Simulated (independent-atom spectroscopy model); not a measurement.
**Data sheet for Gd₂SeO₂ from an independent-atom model**

Density 7.935 g/cm³ (from a cell in the Crystallography Open Database); formula mass 425 g/mol; mass fractions Gd 73.9 %, Se 18.6 %, O 7.5 %.

**X-ray fluorescence.** Calculated with the Sherman equation for a thick sample under monochromatic light: primary fluorescence only, ideal detector. Only a fixed set of main lines is modelled (Kα, Kβ; from Sc Lℓ, Lη, Lα, Lβ1-4,6,15, Lγ1-3; from Gd Mα and Mβ, which are rough), and Siegbahn partners within 80 eV are merged at their weighted mean. Lines under 1 keV or 0.3 % are left out.

Conditions: 17.479 keV photons, incidence 60°, take-off 40° from the surface.

```
energy (keV)  assignment  relative intensity  depth (μm)
       5.362       Gd Lℓ                 1.1         2.6
       6.050       Gd Lη                0.58         3.3
       6.054    Gd Lα1,2                34.7         3.3
       6.687      Gd Lβ4                 5.8         4.1
       6.713      Gd Lβ1                26.7         4.1
       6.832      Gd Lβ3                 8.7         4.2
       6.867      Gd Lβ6                0.43         4.3
       7.102   Gd Lβ2,15                 8.1         4.6
       7.790      Gd Lγ1                 3.1         2.7
       8.098    Gd Lγ2,3                 2.0         2.3
      11.208    Se Kα1,2               100.0         4.1
      12.494    Se Kβ1,3                18.6         5.1
      12.652      Se Kβ2                 1.0         5.2
```

The depth is the 1/e sampling depth of each line in this geometry.

**Electron mean free paths.** Computed with TPP-2M (inelastic) and free-atom Dirac partial waves (elastic, transport); the effective attenuation length for overlayers is L = λ(1 − 0.738 ω) with albedo ω = λ/(λ + λ_tr). The TPP-2M gap parameter is set to 0, which shortens the paths if the solid is an insulator. Both formulas are extrapolated above 2 keV.

TPP-2M valence count per formula unit: 36; free-electron plasmon energy 23.6 eV.

```
energy (eV)  inelastic λ (nm)  elastic (nm)  transport (nm)  albedo  attenuation length (nm)
        266             0.709         0.453            1.72   0.292                    0.556
        600              1.20         0.692            2.92   0.291                    0.940
        700              1.33         0.749            3.34   0.286                     1.05
       1000              1.73         0.907            4.80   0.265                     1.39
       1400              2.24          1.09            7.05   0.241                     1.84
       3000              4.09          1.69            18.5   0.181                     3.54
       5000              6.21          2.30            37.7   0.141                     5.56
      10000              11.1          3.56             104   0.096                     10.3
```

**Photoelectron survey.** Simulated survey. Each area is atoms × Dirac-Hartree-Slater cross section × dipole angular factor (unpolarised light) × TPP-2M mean free path, with flat transmission and tabulated elemental binding energies, so there are no chemical shifts. The TPP-2M gap parameter is set to 0, which shortens the paths if the solid is an insulator. At this photon energy non-dipole terms are ignored and TPP-2M is extrapolated. Listed are full shells bound by more than 14 eV, with kinetic energy above 150 eV and area above 1 % of the strongest (a doublet is listed only if both partners pass the cuts on binding and kinetic energy, and then whole if its stronger partner passes 1 %); Auger lines and the 2s levels of N, O and F are left out, and shallow levels are bands in real solids.

Conditions: photon energy 9251.7 eV, 45° between source and analyser.

| binding energy (eV) | assignment | relative intensity |
| --- | --- | --- |
| 20.0 | Gd 5p | 2.7 |
| 36.0 | Gd 5s | 1.3 |
| 142.6 | Gd 4d | 8.6 |
| 160.7 | Se 3p3/2 | 1.5 |
| 166.5 | Se 3p1/2 | 0.85 |
| 229.6 | Se 3s | 2.1 |
| 271.0 | Gd 4p3/2 | 11.4 |
| 286.0 | Gd 4p1/2 | 6.9 |
| 378.6 | Gd 4s | 7.0 |
| 532.0 | O 1s | 1.7 |
| 1189.6 | Gd 3d5/2 | 22.8 |
| 1221.9 | Gd 3d3/2 | 16.8 |
| 1433.9 | Se 2p3/2 | 9.6 |
| 1474.3 | Se 2p1/2 | 5.3 |
| 1544.0 | Gd 3p3/2 | 46.5 |
| 1652.0 | Se 2s | 11.8 |
| 1688.0 | Gd 3p1/2 | 27.4 |
| 1881.0 | Gd 3s | 24.6 |
| 7243.0 | Gd 2p3/2 | 100.0 |
| 7930.0 | Gd 2p1/2 | 44.0 |
| 8376.0 | Gd 2s | 18.4 |

**Photon attenuation.** Mixture-rule values, computed from tabulated elemental coefficients (Elam et al. 2002): photoabsorption, coherent and incoherent scattering.

```
hν (keV)  μ/ρ (cm²/g)  half-value layer (mm)  photo (%)  coherent (%)  incoherent (%)
    1.99         3147               0.000278       99.8           0.2             0.0
    14.3        99.97                0.00874       97.9           2.0             0.1
      15        88.31                0.00989       97.8           2.2             0.1
    17.3        60.56                 0.0144       97.2           2.7             0.1
      40        6.467                  0.135       90.4           8.0             1.7
      80        4.335                  0.202       93.5           3.9             2.6
     100        2.427                  0.360       90.7           4.8             4.6
   122.1        1.455                  0.601       87.0           5.6             7.4
   140.5        1.025                  0.853       83.5           6.2            10.3
     200       0.4508                   1.94       71.0           7.4            21.6
```
